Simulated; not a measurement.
# Computed properties of YBrO

YBrO:
```yaml
crystal:
  lattice:
    - [3.83329, 0.00000, 0.00000]
    - [0.00000, 3.83329, 0.00000]
    - [0.00000, 0.00000, 8.36285]
  atoms:
    - { symbol: Y, position: [0.00000, 0.50000, 0.13462] }
    - { symbol: Y, position: [0.50000, 0.00000, 0.86538] }
    - { symbol: Br, position: [0.00000, 0.50000, 0.66923] }
    - { symbol: Br, position: [0.50000, 0.00000, 0.33077] }
    - { symbol: O, position: [0.00000, 0.00000, 0.00000] }
    - { symbol: O, position: [0.50000, 0.50000, 0.00000] }
```

Space group P4/nmm (No. 129); conventional cell a = 3.8333 Å, b = 3.8333 Å, c = 8.3628 Å, α = 90.00°, β = 90.00°, γ = 90.00°.

Method: r²SCAN+D4 in a plane-wave PAW code. Structure relaxed to zero pressure with the same functional. Other levels are named where they apply.

Cell and energy:

```json
{
  "volume_per_atom": "20.48 Å³",
  "density": "4.99 g/cm³",
  "Formation energy from the elements (no fitted shifts)": "-3.25 eV/atom"
}
```

Electronic structure:

```json
{
  "band_gap": "5.01 eV (direct)",
  "valence_band_maximum": "at Γ",
  "conduction_band_minimum": "at Γ",
  "electron_effective_mass": "0.50, 0.50, 1.5 mₑ (principal values)",
  "Electron effective mass with spin–orbit coupling": "0.50, 0.50, 1.5 mₑ (principal values)",
  "hole_effective_mass": "0.42, 2.2, 2.2 mₑ (principal values)",
  "Hole effective mass with spin–orbit coupling": "0.48, 1.4, 1.4 mₑ (principal values)",
  "HSE06 gap on the r²SCAN+D4 cell": "5.69 eV",
  "Gap with spin–orbit coupling": "4.91 eV"
}
```

Mechanics:

```json
{
  "Bulk modulus (Birch–Murnaghan fit)": "20.6 GPa",
  "Pressure derivative B′": "11.4"
}
```

Charges:

```json
{
 "bader_charges": "Y +2.19, Br -0.78, O -1.41 e"
}
```

The first step of the workflow began from a Materials Project structure, measured or hypothetical; the Crystallography Open Database copy checked does not list it. Its standing as an ambient phase is unchecked. The cell was relaxed with r²SCAN+D4 under the symmetry of its start; whether a distortion lowers the energy is not shown. The run is not spin-polarised. The references are the lowest solids computed at this level, not always the standard phases (solids in place of the gases). Scalar-relativistic: spin–orbit coupling is off unless named, which matters more the heavier the elements.

Potentials: the later of the program's two PAW sets.
